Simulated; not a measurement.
**A C vacancy in 4H-SiC, 95 atoms, charge −1**

All numbers below come from DFT, PBEsol, PAW, plane waves.

Command:

```sh
dft run in.yaml --threads 4 --pin off --max-ram 61750MiB --runs-dir r --events-out ev --progress --plain --backend cuda --devices 0, --max-vram 37GiB
```

The input less its lattice and atoms (starting moments on atoms near the defect: 3 μB in all):

```yaml
crystal:
  symmetry: { detect: false }
kpoints:
  mp_grid: { grid: [1, 1, 1], shift: [0.25, 0.25, 0.25] }
hamiltonian:
  xc: pbesol
total_charge: -1
magnetization:
  spin_polarized: true
scf:
  occupations: { method: fermi_dirac, width: 0.01 }
relax:
  f_tol: 0.03
  max_steps: 80
  escape_saddle: false
  adjacent_minimum: "off"
output:
  forces: true
  eigenvalues: true
  populations: true
  charged_corrections: { epsilon: 9.7 }
```

Start:

```xyz
95
Lattice="9.2342 0.0000 0.0000 0.0000 10.6627 0.0000 0.0000 0.0000 10.0759" Properties=species:S:1:pos:R:3 pbc="T T T"
Si    0.0140   10.6484    5.0306
Si    3.0803    0.0282    5.0251
Si    1.5453    2.6956    5.0518
Si    9.2220    5.3121    5.0272
Si    6.1667    0.0121    5.0678
Si    4.6127    2.6417    5.0438
Si    3.0912    5.2613    5.0176
Si    1.5274    8.0042    5.0428
Si    7.7089    2.6816    5.0377
Si    6.1748    5.3278    5.0273
Si    4.6113    7.9858    5.0389
Si    7.7021    7.9562    5.0738
Si    9.2049    1.8000    2.5332
Si    3.0868    1.7936    2.4793
Si    1.5163    4.4603    2.5476
Si    9.2210    7.1091    2.5249
Si    6.1448    1.7688    2.5255
Si    4.5938    4.4350    2.5385
Si    3.0970    7.1233    2.5127
Si    1.5297    9.7468    2.5344
Si    7.7202    4.4575    2.5466
Si    6.1339    7.1086    2.5321
Si    4.6283    9.7876    2.5033
Si    7.6923    9.7829    2.5202
Si    1.5063    0.8863    7.5688
Si    9.1866    3.5597    7.5823
Si    4.6388    0.8660    7.5245
Si    3.0824    3.5754    7.5568
Si    1.5555    6.2698    7.5570
Si    0.0036    8.8707    7.5156
Si    7.7362    0.8679    7.5247
Si    6.1525    3.5725    7.5804
Si    4.6347    6.2007    7.5733
Si    3.0545    8.9174    7.5773
Si    7.6950    6.2647    7.5681
Si    6.1418    8.8774    7.5698
Si    0.0105    0.0040   10.0571
Si    3.1039    0.0064    0.0121
Si    1.5406    2.6439   10.0694
Si    9.2322    5.3354   10.0702
Si    6.1796    0.0167    0.0079
Si    4.6075    2.6787   10.0756
Si    3.0944    5.3062    0.0148
Si    1.5213    7.9811    0.0175
Si    7.6999    2.6498   10.0686
Si    6.1393    5.3090   10.0616
Si    4.6156    7.9802   10.0459
Si    7.6920    7.9824    0.0024
C     0.0029    0.0142    1.8888
C     3.0638   10.6242    1.8658
C     1.5533    2.6339    1.8819
C     0.0274    5.3285    1.8501
C     6.1232    0.0151    1.8962
C     4.6577    2.6358    1.8838
C     3.0973    5.3283    1.8863
C     1.5271    7.9600    1.9106
C     7.6924    2.6865    1.8934
C     6.1609    5.3196    1.8843
C     4.6308    7.9872    1.9113
C     7.6958    8.0360    1.8983
C     9.2300   10.6426    6.9327
C     3.0501    0.0425    6.9100
C     1.5180    2.6610    6.9005
C     9.2286    5.3227    6.9207
C     6.1331    0.0205    6.9359
C     4.6070    2.6918    6.8931
C     3.1243    5.3295    6.9343
C     1.5810    8.0025    6.8853
C     7.6866    2.6785    6.9108
C     6.1639    5.3213    6.9121
C     4.6538    8.0028    6.9471
C     7.6995    8.0280    6.9249
C     9.2112    1.7803    4.4003
C     3.1270    1.7622    4.4096
C     1.5836    4.4712    4.4590
C     9.2073    7.0817    4.4274
C     6.1382    1.7862    4.4087
C     3.0170    7.1231    4.4095
C     1.5161    9.7529    4.4025
C     7.6895    4.4572    4.4318
C     6.1658    7.1014    4.3638
C     4.6300    9.7393    4.4172
C     7.7018    9.7604    4.4212
C     1.5384    0.8697    9.4548
C     0.0106    3.5342    9.4913
C     4.5949    0.8695    9.4696
C     3.1283    3.5619    9.4702
C     1.4999    6.2602    9.4653
C     9.2300    8.8778    9.4586
C     7.7069    0.8811    9.4707
C     6.1621    3.5447    9.4541
C     4.6323    6.1955    9.4443
C     3.1055    8.8683    9.4760
C     7.7028    6.2222    9.4522
C     6.1131    8.9066    9.4487
```

Steps:

| step | energy less the first (eV) | largest force component (eV/Å) |
| --- | --- | --- |
| start | 0.000 | 2.058 |
| 1 | -1.248 | 1.133 |
| 2 | -1.723 | 0.152 |
| 3 | -1.729 | 0.033 |
| 4 | -1.729 | 0.010 |

End:

```
Si C
1.0
     9.23420    0.00000    0.00000
     0.00000   10.66274    0.00000
     0.00000    0.00000   10.07595
Si C
48 47
Cartesian
  0.0022 10.6625 5.0368
  3.0867 0.0080 5.0352
  1.5495 2.6718 5.0321
  0.0043 5.3288 5.0343
  6.1513 0.0103 5.0358
  4.6165 2.7738 5.0217
  3.1770 5.2724 5.0180
  1.5474 7.9813 5.0347
  7.6873 2.6728 5.0328
  6.0657 5.2772 5.0218
  4.6196 7.9837 5.0319
  7.6925 7.9839 5.0354
  0.0000 1.7803 2.5246
  3.0813 1.7788 2.5267
  1.5419 4.4443 2.5271
  0.0006 7.1046 2.5201
  6.1532 1.7805 2.5272
  4.6149 4.4435 2.5908
  3.0790 7.1030 2.5247
  1.5403 9.7723 2.5239
  7.6915 4.4443 2.5283
  6.1563 7.1041 2.5258
  4.6177 9.7723 2.5224
  7.6950 9.7730 2.5241
  1.5411 0.8904 7.5552
  0.0007 3.5540 7.5542
  4.6174 0.8939 7.5516
  3.0838 3.5567 7.5579
  1.5442 6.2131 7.5477
  0.0010 8.8825 7.5540
  7.6941 0.8905 7.5553
  6.1508 3.5569 7.5587
  4.6179 6.2114 7.5569
  3.0803 8.8835 7.5541
  7.6926 6.2144 7.5505
  6.1551 8.8839 7.5544
  0.0003 10.6620 0.0010
  3.0800 10.6610 0.0011
  1.5401 2.6666 0.0028
  0.0001 5.3324 0.0006
  6.1547 10.6617 0.0017
  4.6170 2.6689 0.0074
  3.0809 5.3290 0.0048
  1.5391 7.9930 10.0754
  7.6943 2.6667 0.0032
  6.1527 5.3287 0.0073
  4.6175 7.9937 0.0015
  7.6961 7.9934 0.0003
  0.0009 0.0007 1.8905
  3.0782 10.6612 1.8890
  1.5401 2.6652 1.8883
  9.2340 5.3283 1.8878
  6.1577 10.6622 1.8898
  4.6174 2.6628 1.8921
  3.0753 5.3325 1.8882
  1.5398 7.9969 1.8879
  7.6956 2.6655 1.8887
  6.1588 5.3324 1.8923
  4.6180 7.9959 1.8873
  7.6969 7.9974 1.8885
  0.0000 10.6620 6.9278
  3.0784 10.6621 6.9257
  1.5410 2.6659 6.9260
  0.0012 5.3295 6.9238
  6.1557 10.6622 6.9260
  4.6167 2.6667 6.9392
  3.0820 5.3274 6.9354
  1.5400 7.9944 6.9248
  7.6925 2.6665 6.9268
  6.1550 5.3290 6.9392
  4.6173 7.9928 6.9253
  7.6945 7.9948 6.9255
  0.0005 1.7784 4.4187
  3.0831 1.7785 4.4125
  1.5484 4.4443 4.4124
  0.0031 7.1049 4.4130
  6.1524 1.7825 4.4134
  3.0830 7.0982 4.4110
  1.5424 9.7700 4.4177
  7.6926 4.4447 4.4145
  6.1572 7.1023 4.4120
  4.6190 9.7707 4.4160
  7.6961 9.7718 4.4180
  1.5397 0.8875 9.4516
  0.0002 3.5534 9.4506
  4.6172 0.8844 9.4525
  3.0774 3.5526 9.4560
  1.5374 6.2199 9.4480
  0.0005 8.8855 9.4501
  7.6952 0.8879 9.4519
  6.1571 3.5526 9.4571
  4.6176 6.2197 9.4551
  3.0782 8.8837 9.4501
  7.6972 6.2197 9.4509
  6.1571 8.8842 9.4509
```

Self-consistency was reached.

Time: 16 s of wall time on one NVIDIA H100 with 4 processor threads, on a host shared with other runs; peak host memory 1.4 GiB.

Q: How much energy did the relaxation gain, and which atom moved most?

A: 1.73 eV in 4 steps, from a start with small random displacements; atom 6 (Si) moved 0.13 Å, the median atom 0.03 Å (drift of the whole cell removed).

The moment started at 3 μB and ended at 3.0 μB; no other spin state is shown. The one k point has no symmetry partners, which can distort the end along one axis.
